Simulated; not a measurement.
RuO2:
Space group P4₂/mnm (No. 136); a = 4.4666 Å, b = 4.4666 Å, c = 3.0931 Å, α = 90.00°, β = 90.00°, γ = 90.00°

```csv
atom,site,symmetry,x,y,z
Ru,2a,m.mm,0.0000,0.0000,0.0000
O,4f,m.2m,0.3061,0.3061,0.0000
```

Relaxed with PBEsol.

Task: Decompose the optical modes at the zone centre into irreducible representations, and say which are infrared and Raman allowed.

Result: Point group 4/mmm: Γ_opt = A1g + A2g + A2u + B1g + 2B1u + B2g + Eg + 3Eu. Infrared: A2u, Eu. Raman: A1g, B1g, B2g, Eg.

Task: Assign frequencies (DFPT, PBEsol in a plane-wave PAW code).

Result: B1g 179, B1u 189, Eu 287, A2g 414, Eu 423, Eg 510, A2u 550, B1u 584, A1g 625, Eu 645, B2g 711 cm⁻¹.

Subscripts of B labels follow the axes of the standard setting.

Space group P4_2/mnm (rutile). Symmetry was held in the PBEsol relaxation; of distortions, only those at the zone centre were tested. The run is not spin-polarised. As this level gives no gap, phonon frequencies hold no LO–TO term and depend on the k-mesh and smearing (Fermi–Dirac, 0.1 eV here).

Potentials: the earlier of the program's two PAW sets. The files were generated under PBE; for other functionals the program regenerates the frozen cores, and for LDA and PBEsol the local potential too.
